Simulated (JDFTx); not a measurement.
NbB2(1 0 -1 1) slab cut from bulk NbB2 (space group P6/mmm, indices of the conventional cell, lattice of the Materials Project entry mp-450, not re-optimised): 10 atoms in 10 planes, a 1x1 cell of 13.36 Å² (|a| = 3.111, |b| = 4.568 Å), 6.3 Å between the outermost planes, B/Nb outermost, slab composition Nb4B6, cell height 22.3 Å, 8×8×1 k mesh, Fermi smearing 0.01 Ha, no spin polarisation. Whether this polymorph is the ambient one wasn't checked. Neither spin polarisation nor a larger cell was tried.

Method: PBE, GBRV ultrasoft potentials, plane waves to 20/100 Ha, in JDFTx (a modified build). Vacuum. The outer atoms relax from bulk positions, keeping the cell's symmetry; the lattice is not PBE's own optimum in this code, and that strain can shift the moves by a few hundredths of an ångström. Input:

```
lattice \
  5.8791080680 2.9395540434 0.0000000000 \
  0.0000000000 8.1169381287 0.0000000000 \
  0.0000000000 0.0000000000 42.1408925792
coords-type Lattice
ion B 0.1166285470 0.4695449970 -0.1254605250 1
ion B 0.9854754880 0.7318511150 -0.0627302620 0
ion B 0.4198989590 0.8630041740 -0.0313651310 0
ion B 0.2887458990 0.1253102930 0.0313651310 0
ion B 0.7231693700 0.2564633520 0.0627302620 0
ion B 0.5920163110 0.5187694700 0.1254605250 1
ion Nb 0.3994168120 0.9039684670 -0.1411430900 1
ion Nb 0.7026872230 0.2974276450 -0.0470476970 0
ion Nb 0.0059576350 0.6908868220 0.0470476970 0
ion Nb 0.3092280460 0.0843460000 0.1411430900 1
ion-species pseudo/b_pbe_v1.4.upf
ion-species pseudo/nb_pbe_v1.upf
elec-cutoff 20 100
elec-ex-corr gga-PBE
coulomb-interaction Slab 001
coulomb-truncation-embed 0 0 0
kpoint-folding 8 8 1
elec-smearing Fermi 0.01
lcao-params 10
elec-n-bands 50
electronic-scf nIterations 100 energyDiffThreshold 1e-07
ionic-minimize nIterations 10 energyDiffThreshold 1e-5 knormThreshold 4e-4
dump-name vac.$VAR
dump End State Ecomponents EigStats BandEigs Forces ElecDensity IonicPositions Fillings Kpoints Dtot
```

Q: How far do the free atoms of the upper face move along the normal, and how much energy is released?

A: Nb (atom 10) -0.15 Å, B (atom 6) -0.06 Å (positive: outward). The free energy falls by 0.417 eV per cell, 250 mJ/m².
